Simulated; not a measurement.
NiH$_{2}$Si$_{2}$:
```
CELL_PARAMETERS angstrom
      3.93036     0.00000     0.00000
     -1.96518     3.40380     0.00000
      0.00000     0.00000    34.00000
ATOMIC_POSITIONS crystal
  H  0.33333 0.66667 0.44240
  Si 0.33333 0.66667 0.48643
  Ni 0.00000 0.00000 0.50000
  Si 0.66667 0.33333 0.51357
  H  0.66667 0.33333 0.55760
```
Free-standing layer in the xy plane with vacuum along z and no interaction between images.

Relaxed with r²SCAN+D4.

Problem. All from plane-wave PAW r²SCAN+D4, unless another level is named. Give the HSE06 gap on the r²SCAN+D4 cell.

Solution. 0.29 eV.

Problem. Next, the electron affinity (Kohn–Sham)?

Solution. 3.30 eV.

Problem. Next, the HSE06 ionisation potential?

Solution. 3.31 eV.

Problem. What about the valence-band maximum?

Solution. at Γ.

Space group P-3m1 (H-capped MSi2 (111) trilayer-type). The layer was typed in or built on a layer type; whether it exists free-standing was not checked. The r²SCAN+D4 relaxation kept the symmetry of its start; its stability against distortions is not shown here. The workflow began spin-polarised and lost its moments. The cell computed holds one magnetic atom, so no antiferromagnetic order was within reach.

Potentials: the later of the program's two PAW sets.
